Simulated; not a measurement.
The relaxed structure here is a generated cell of BeNi: the first start was made by a random draw of sites in a space group, and the end was not matched to a known phase here, so it may be hypothetical.

A relaxed structure of BeNi. Calculation: PBEsol (plane waves to 420 eV, PAW, scalar-relativistic).

```cif
data_Be4Ni4
_chemical_formula_sum 'Be4 Ni4'
_space_group_name_H-M_alt 'P 1'
_space_group_IT_number 1
_cell_length_a 3.57915
_cell_length_b 3.57915
_cell_length_c 6.44624
_cell_angle_alpha 90.000
_cell_angle_beta 90.000
_cell_angle_gamma 120.000
loop_
_space_group_symop_operation_xyz
  'x, y, z'
loop_
_atom_site_label
_atom_site_type_symbol
_atom_site_fract_x
_atom_site_fract_y
_atom_site_fract_z
_atom_site_occupancy
Be1 Be 0.33333 0.66667 0.41103 1
Be2 Be 0.66667 0.33333 0.91103 1
Be3 Be 0.33333 0.66667 0.08897 1
Be4 Be 0.66667 0.33333 0.58897 1
Ni1 Ni 0.33333 0.66667 0.75000 1
Ni2 Ni 0.66667 0.33333 0.25000 1
Ni3 Ni 0.00000 0.00000 0.00000 1
Ni4 Ni 0.00000 0.00000 0.50000 1
```

Task: Determine the symmetry and give the standard cell with its independent sites.

Result: Space group P6₃/mmc (No. 194); a = 3.5791 Å, b = 3.5791 Å, c = 6.4462 Å, α = 90.00°, β = 90.00°, γ = 120.00°

| atom | site | symmetry | x | y | z |
|---|---|---|---|---|---|
| Be | 4f | 3m. | 0.3333 | 0.6667 | 0.0890 |
| Ni | 2d | -6m2 | 0.6667 | 0.3333 | 0.2500 |
| Ni | 2a | -3m. | 0.0000 | 0.0000 | 0.0000 |

Task: Give the shortest distances between elements (the closest pairs, up to four, under 3.6 Å).

Result: Be–Be 2.08 Å; Be–Ni 2.14 Å; Ni–Ni 2.62 Å.

| Quantity | Result |
|---|---|
| Volume per atom | 8.94 Å³ |
| Band gap | no gap (metallic) |
| Density of states at the Fermi level | about 0.29 states/eV/atom (0.05 eV Fermi–Dirac broadening, 15×15×7 k-mesh) |
| Magnetic moment | zero (the starting moments vanished) |

No spin polarisation in the result: the starting moments vanished. A magnetic state may lie lower.

The run could not lose the symmetry of its start, so the end can be a saddle point.
